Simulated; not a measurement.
Input, command and steps of a relaxation.

```yaml
crystal:
  lattice:
    - [8.017413855, 0.0, 0.0]
    - [0.0, 8.017413855, 0.0]
    - [0.0, 0.0, 4.2331945154]
  atoms:
    - { symbol: Ba, position: [0.0, 0.0, 0.0] }
    - { symbol: Ba, position: [0.5, 0.5, 0.0] }
    - { symbol: Ba, position: [0.1768, 0.6768, 0.5] }
    - { symbol: Ba, position: [0.3232, 0.1768, 0.5] }
    - { symbol: Ba, position: [0.8232, 0.3232, 0.5] }
    - { symbol: Ba, position: [0.6768, 0.8232, 0.5] }
    - { symbol: "N", position: [0.3827, 0.8827, 0.0], spin: 0.44 }
    - { symbol: "N", position: [0.1173, 0.3827, 0.0], spin: 0.44 }
    - { symbol: "N", position: [0.6173, 0.1173, 0.0], spin: 0.44 }
    - { symbol: "N", position: [0.8827, 0.6173, 0.0], spin: 0.44 }
basis:
  ecutwfc: 420
kpoints:
  mp_grid: { grid: [2, 2, 4] }
hamiltonian:
  xc: pbe
scf:
  occupations: { method: gaussian, width: 0.1 }
  lower_state_search: "off"
output:
  forces: true
  stress: true
  eigenvalues: true
  populations: true
magnetization:
  spin_polarized: true
relax:
  adjacent_minimum: "off"
  f_tol: 0.04
  max_steps: 70
  cell: { stress_tol: 0.4 }
```

```bash
dft run input.yaml --threads 1 --pin off --max-ram 2560MiB --backend cpu --events-out ev --progress --plain --runs-dir out
```

Theory: DFT PBE, scalar-relativistic, plane waves, PAW.

Of 8 frames 8 are shown, positions in Å and forces in eV/Å; the SCF threshold varies from step to step. Steps run on the plane waves of an earlier cell, with a Pulay correction in the pressure. The basis is chosen afresh for the last frame, the zero of the energies, and at times for earlier ones too; energy and pressure step there, also at an unchanged geometry.

```xyz
10
Lattice="8.0174 0.0000 0.0000 0.0000 8.0174 0.0000 0.0000 0.0000 4.2332" Properties=species:S:1:pos:R:3:forces:R:3 pbc="T T T" step=1 free_energy_over_end_meV_per_atom=408.24 pressure_GPa=-4.60
Ba    0.0000    0.0000    0.0000    0.0000    0.0000    0.0000
Ba    4.0087    4.0087    0.0000    0.0000    0.0000    0.0000
Ba    1.4175    5.4262    2.1166   -0.8915   -0.8915    0.0000
Ba    2.5912    1.4175    2.1166    0.8915   -0.8915    0.0000
Ba    6.5999    2.5912    2.1166    0.8915    0.8915    0.0000
Ba    5.4262    6.5999    2.1166   -0.8915    0.8915    0.0000
N     3.0683    7.0770    0.0000   -0.8607   -0.8607    0.0000
N     0.9404    3.0683    0.0000    0.8607   -0.8607    0.0000
N     4.9492    0.9404    0.0000    0.8607    0.8607    0.0000
N     7.0770    4.9492    0.0000   -0.8607    0.8607    0.0000
10
Lattice="7.7614 0.0000 0.0000 0.0000 7.7614 0.0000 0.0000 0.0000 4.2058" Properties=species:S:1:pos:R:3:forces:R:3 pbc="T T T" step=2 free_energy_over_end_meV_per_atom=201.53 pressure_GPa=-2.85
Ba    0.0000    0.0000    0.0000    0.0000    0.0000    0.0000
Ba    3.8807    3.8807    0.0000    0.0000    0.0000    0.0000
Ba    1.2387    5.1194    2.1029   -0.6145   -0.6145    0.0000
Ba    2.6420    1.2387    2.1029    0.6145   -0.6145    0.0000
Ba    6.5227    2.6420    2.1029    0.6145    0.6145    0.0000
Ba    5.1194    6.5227    2.1029   -0.6145    0.6145    0.0000
N     2.8557    6.7364    0.0000   -0.6605   -0.6605    0.0000
N     1.0250    2.8557    0.0000    0.6605   -0.6605    0.0000
N     4.9057    1.0250    0.0000    0.6605    0.6605    0.0000
N     6.7364    4.9057    0.0000   -0.6605    0.6605    0.0000
10
Lattice="7.6642 0.0000 0.0000 0.0000 7.6642 0.0000 0.0000 0.0000 4.0498" Properties=species:S:1:pos:R:3:forces:R:3 pbc="T T T" step=3 free_energy_over_end_meV_per_atom=62.59 pressure_GPa=-1.13
Ba    0.0000    0.0000    0.0000    0.0000    0.0000    0.0000
Ba    3.8321    3.8321    0.0000    0.0000    0.0000    0.0000
Ba    1.0928    4.9249    2.0249    0.0369    0.0369    0.0000
Ba    2.7393    1.0928    2.0249   -0.0369    0.0369    0.0000
Ba    6.5713    2.7393    2.0249   -0.0369   -0.0369    0.0000
Ba    4.9249    6.5713    2.0249    0.0369   -0.0369    0.0000
N     2.6884    6.5205    0.0000   -0.5648   -0.5648    0.0000
N     1.1436    2.6884    0.0000    0.5648   -0.5648    0.0000
N     4.9757    1.1436    0.0000    0.5648    0.5648    0.0000
N     6.5205    4.9757    0.0000   -0.5648    0.5648    0.0000
10
Lattice="7.7325 0.0000 0.0000 0.0000 7.7325 0.0000 0.0000 0.0000 3.8472" Properties=species:S:1:pos:R:3:forces:R:3 pbc="T T T" step=4 free_energy_over_end_meV_per_atom=8.79 pressure_GPa=0.76
Ba    0.0000    0.0000    0.0000    0.0000    0.0000    0.0000
Ba    3.8663    3.8663    0.0000    0.0000    0.0000    0.0000
Ba    1.0779    4.9441    1.9236    0.2166    0.2166    0.0000
Ba    2.7884    1.0779    1.9236   -0.2166    0.2166    0.0000
Ba    6.6546    2.7884    1.9236   -0.2166   -0.2166    0.0000
Ba    4.9441    6.6546    1.9236    0.2166   -0.2166    0.0000
N     2.5791    6.4454    0.0000   -0.1602   -0.1602    0.0000
N     1.2871    2.5791    0.0000    0.1602   -0.1602    0.0000
N     5.1534    1.2871    0.0000    0.1602    0.1602    0.0000
N     6.4454    5.1534    0.0000   -0.1602    0.1602    0.0000
10
Lattice="7.7871 0.0000 0.0000 0.0000 7.7871 0.0000 0.0000 0.0000 3.8782" Properties=species:S:1:pos:R:3:forces:R:3 pbc="T T T" step=5 free_energy_over_end_meV_per_atom=1.23 pressure_GPa=0.15
Ba    0.0000    0.0000    0.0000    0.0000    0.0000    0.0000
Ba    3.8935    3.8935    0.0000    0.0000    0.0000    0.0000
Ba    1.1196    5.0131    1.9391   -0.1176   -0.1176    0.0000
Ba    2.7740    1.1196    1.9391    0.1176   -0.1176    0.0000
Ba    6.6675    2.7740    1.9391    0.1176    0.1176    0.0000
Ba    5.0131    6.6675    1.9391   -0.1176    0.1176    0.0000
N     2.5396    6.4331    0.0000   -0.0901   -0.0901    0.0000
N     1.3539    2.5396    0.0000    0.0901   -0.0901    0.0000
N     5.2474    1.3539    0.0000    0.0901    0.0901    0.0000
N     6.4331    5.2474    0.0000   -0.0901    0.0901    0.0000
10
Lattice="7.8140 0.0000 0.0000 0.0000 7.8140 0.0000 0.0000 0.0000 3.9369" Properties=species:S:1:pos:R:3:forces:R:3 pbc="T T T" step=6 free_energy_over_end_meV_per_atom=-1.10 pressure_GPa=-0.35
Ba    0.0000    0.0000    0.0000    0.0000    0.0000    0.0000
Ba    3.9070    3.9070    0.0000    0.0000    0.0000    0.0000
Ba    1.1149    5.0219    1.9684    0.0479    0.0479    0.0000
Ba    2.7921    1.1149    1.9684   -0.0479    0.0479    0.0000
Ba    6.6991    2.7921    1.9684   -0.0479   -0.0479    0.0000
Ba    5.0219    6.6991    1.9684    0.0479   -0.0479    0.0000
N     2.4939    6.4009    0.0000   -0.0150   -0.0150    0.0000
N     1.4131    2.4939    0.0000    0.0150   -0.0150    0.0000
N     5.3201    1.4131    0.0000    0.0150    0.0150    0.0000
N     6.4009    5.3201    0.0000   -0.0150    0.0150    0.0000
10
Lattice="7.7936 0.0000 0.0000 0.0000 7.7936 0.0000 0.0000 0.0000 3.9277" Properties=species:S:1:pos:R:3:forces:R:3 pbc="T T T" step=7 free_energy_over_end_meV_per_atom=-1.51 pressure_GPa=0.10
Ba    0.0000    0.0000    0.0000    0.0000    0.0000    0.0000
Ba    3.8968    3.8968    0.0000    0.0000    0.0000    0.0000
Ba    1.1169    5.0137    1.9638   -0.0070   -0.0070    0.0000
Ba    2.7799    1.1169    1.9638    0.0070   -0.0070    0.0000
Ba    6.6767    2.7799    1.9638    0.0070    0.0070    0.0000
Ba    5.0137    6.6767    1.9638   -0.0070    0.0070    0.0000
N     2.4820    6.3788    0.0000    0.0099    0.0099    0.0000
N     1.4148    2.4820    0.0000   -0.0099    0.0099    0.0000
N     5.3116    1.4148    0.0000   -0.0099   -0.0099    0.0000
N     6.3788    5.3116    0.0000    0.0099   -0.0099    0.0000
10
Lattice="7.7936 0.0000 0.0000 0.0000 7.7936 0.0000 0.0000 0.0000 3.9277" Properties=species:S:1:pos:R:3:forces:R:3 pbc="T T T" step=8 free_energy_over_end_meV_per_atom=0.00 pressure_GPa=-0.02
Ba    0.0000    0.0000    0.0000    0.0000    0.0000    0.0000
Ba    3.8968    3.8968    0.0000    0.0000    0.0000    0.0000
Ba    1.1169    5.0137    1.9638   -0.0066   -0.0066    0.0000
Ba    2.7799    1.1169    1.9638    0.0066   -0.0066    0.0000
Ba    6.6767    2.7799    1.9638    0.0066    0.0066    0.0000
Ba    5.0137    6.6767    1.9638   -0.0066    0.0066    0.0000
N     2.4820    6.3788    0.0000    0.0095    0.0095    0.0000
N     1.4148    2.4820    0.0000   -0.0095    0.0095    0.0000
N     5.3116    1.4148    0.0000   -0.0095   -0.0095    0.0000
N     6.3788    5.3116    0.0000    0.0095   -0.0095    0.0000
```

The start puts this composition into another compound's structure type, which needn't suit it. At the end the space group is P4/mbm (tolerance 0.05 Å).

Time: 4.9 min on 1 thread of Intel(R) Xeon(R) 6975P-C (Granite Rapids), with other jobs on the host, peak memory 0.92 GiB.

The k mesh is coarse. Spin-orbit coupling is left out, which matters for the bands of heavy elements.